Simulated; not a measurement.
Relaxed-ion elastic tensor of AlN (rock salt, Fm-3m) in GPa (Voigt order), DFT-PBEsol with PAW potentials; density 4.11 g/cm³, 8.27 Å³ per atom.

```tsv
	1	2	3	4	5	6
1	453	168	168	0.0	0.0	0.0
2	168	453	168	0.0	0.0	0.0
3	168	168	453	0.0	0.0	0.0
4	0.0	0.0	0.0	312	0.0	0.0
5	0.0	0.0	0.0	0.0	312	0.0
6	0.0	0.0	0.0	0.0	0.0	312
```

Question: Is the crystal mechanically stable?

Answer: Yes: the smallest eigenvalue of C is 286 GPa.

Question: Work out the Voigt, Reuss and Hill averages.

Answer: K_V = 263, K_R = 263, K_H = 263; G_V = 244, G_R = 212, G_H = 228 GPa.

Question: Give Young's modulus, Poisson's ratio, Pugh's ratio and the universal anisotropy index.

Answer: E = 9KG/(3K + G) = 530 GPa; ν = 0.16; K/G = 1.15 (brittle by the Pugh limit of 1.75); A_U = 5G_V/G_R + K_V/K_R − 6 = 0.77.

Question: Estimate the sound speeds and the Debye temperature.

Answer: v_l = √((K + 4G/3)/ρ) = 11700 m/s, v_t = √(G/ρ) = 7440 m/s, mean 8190 m/s; Θ = (h/k)(3n/4πV)^(1/3) v_m = 1210 K.

Question: Give the Zener ratio and Young's modulus along [100], [110] and [111].

Answer: A = 2C44/(C11 − C12) = 2.18; 1/E = S11 − 2(S11 − S12 − S44/2)Γ with Γ = 0, 1/4, 1/3 gives 363, 553, 670 GPa.

This is a known high-pressure phase of the composition, computed here at zero pressure and temperature. The cell was relaxed with PBEsol under the symmetry of its start; whether a distortion lowers the energy is not shown.

Potentials: the later of the program's two PAW sets.
